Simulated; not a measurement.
The relaxed structure here is a generated cell of Pt: the first start was made by placing the elements on the sites of a structure type, and the end was not matched to a known phase here, so it may be hypothetical. Known forms of Pt include space group No. 225.

One stationary structure of Pt. All values below come from PBE (plane waves to 420 eV, PAW, scalar-relativistic).

```cif
data_Pt
_chemical_formula_sum 'Pt1'
_space_group_name_H-M_alt 'P 1'
_space_group_IT_number 1
_cell_length_a 2.76602
_cell_length_b 2.76602
_cell_length_c 2.76602
_cell_angle_alpha 104.178
_cell_angle_beta 104.178
_cell_angle_gamma 120.672
loop_
_space_group_symop_operation_xyz
  'x, y, z'
loop_
_atom_site_label
_atom_site_type_symbol
_atom_site_fract_x
_atom_site_fract_y
_atom_site_fract_z
_atom_site_occupancy
Pt1 Pt 0.50000 0.50000 0.00000 1
```

Problem. Determine the symmetry and give the standard cell with its independent sites.

Solution. Space group I4/mmm (No. 139); a = 3.3991 Å, b = 3.3991 Å, c = 2.7379 Å, α = 90.00°, β = 90.00°, γ = 90.00°

```json
[
 {"atom": "Pt", "site": "2b", "symmetry": "4/mmm", "x": "0.0000", "y": "0.0000", "z": "0.5000"}
]
```

This is the AFLOW prototype A_tI2_139_a (A_a). Its label names site 2a, which is the same structure with the origin moved by half of c.

Problem. Give the shortest distances between elements (the closest pairs, up to four, under 3.6 Å).

Solution. Pt–Pt 2.74 Å.

The volume per atom is 15.82 Å³ and the band gap comes out as zero (metallic). The density of states at the Fermi level is about 1.1 states/eV/atom (0.05 eV Fermi–Dirac broadening, 22×22×22 k-mesh).

The run was done without spin polarisation, so magnetic order was not tested.

The run could not lose the symmetry of its start: the end is stationary, and may be a saddle point rather than a minimum.

It was reached from a disturbed copy of a Fd-3m (No. 227) cell (diamond type), against which it lies -1.07 eV/atom.
